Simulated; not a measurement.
Li₃P in space group P6_3/mmc (No. 194; Li on 2b, Li on 4f, P on 2c), DFT-r²SCAN with PAW potentials. The conduction-band minimum lies at K, with 2 equivalent valleys. Second derivatives d²E/dk² of the lowest band at one valley (eV·Å²), along Cartesian directions:

```
direction  d²E/dk²
---------  -------
[100]        21.32
[010]        21.32
[001]        31.58
[110]        21.32
[101]        26.45
[011]        26.45
```

Task: Find the principal effective masses, the density-of-states mass and the conductivity mass.

Result: Off-diagonal terms follow from H_xy = H[110] − (H_xx + H_yy)/2, and m*/mₑ = 7.620 eV·Å² over each eigenvalue: 0.24, 0.36, 0.36. One valley's DOS mass (m₁m₂m₃)^(1/3) = 0.31, conductivity mass 3/(Σ 1/mᵢ) = 0.31 mₑ.

Task: What effective density of states Nc follows at 300 K for parabolic valleys?

Result: Nc = 2.509e19 × 2 × (0.31)^(3/2) ≈ 8.7e18 cm⁻³.

The first step of the workflow began from a Materials Project structure, measured or hypothetical; the Crystallography Open Database files this formula in space group No. 194, but the cells were not matched. Its standing as an ambient phase is unchecked. The r²SCAN relaxation kept the symmetry of its start; its stability against distortions is not shown here.

Potentials: the later of the program's two PAW sets.

Edges and masses are those of Kohn–Sham bands, whose gap is no quasiparticle gap.
